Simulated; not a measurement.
Level of theory: DFT, r²SCAN, scalar-relativistic, no spin polarisation; plane waves to 600 eV with PAW datasets, Γ-centred 10×10×10 mesh, 0.05 eV Gaussian smearing; PAW files: the program's generated set soft_2.

A crystal of composition XAs, relaxed at this level of theory, gives this pattern between 10° and 80°.

Cu Kα1 powder pattern (kinematic, no thermal factors).
```json
{"2θ (°)": "23.91", "relative intensity": "42"}
{"2θ (°)": "27.68", "relative intensity": "100"}
{"2θ (°)": "39.54", "relative intensity": "79"}
{"2θ (°)": "46.74", "relative intensity": "23"}
{"2θ (°)": "48.95", "relative intensity": "29"}
{"2θ (°)": "57.16", "relative intensity": "14"}
{"2θ (°)": "62.84", "relative intensity": "10"}
{"2θ (°)": "64.67", "relative intensity": "38"}
{"2θ (°)": "71.73", "relative intensity": "29"}
{"2θ (°)": "76.84", "relative intensity": "8"}
```

Question: Which lattice and cell does the pattern come from?

Answer: Cubic, space group Fm-3m (No. 225), a = 6.441 Å, b = 6.441 Å, c = 6.441 Å, α = 90.00°, β = 90.00°, γ = 90.00°. The line positions fix the lattice at most, not the space group, and lines under 1 % of the strongest aren't listed; this is the group of the computed cell.

The calculation on XAs, where X is one element, gave:

```json
{
  "Band gap": "0.34 eV",
  "Smallest direct gap": "0.55 eV",
  "Bader charges": "X 1.85; As -1.85 e",
  "f electrons (orthogonalised atomic orbitals)": "X 0.40",
  "Bulk modulus (Birch–Murnaghan)": "64 GPa",
  "Pressure derivative B0′": "4.2",
  "Shear modulus (Hill)": "41 GPa",
  "Young's modulus": "102 GPa",
  "Poisson's ratio": "0.24",
  "Elastically stable": "yes"
}
```

Sites: X on 4b, As on 4a.

Question: Which element is X?
A. Fr
B. Ac
C. Pa
D. Ra

Answer: B. X is Ac, so the compound is AcAs.

This is a trial structure made by placing the elements on a prototype's sites, so it needn't be the stable form.

Spin–orbit coupling, which matters for such heavy elements, is left out.

Wall-clock times with 2 atoms in the input, where recorded: r2SCAN fixed-volume relaxation (5 runs), 41 to 46 s each; r2SCAN single point, 58 s; r2SCAN elastic-constant run, 3.9 min. They ran on 2 threads (processor not recorded). This isn't a like-for-like benchmark. The program was a development build.
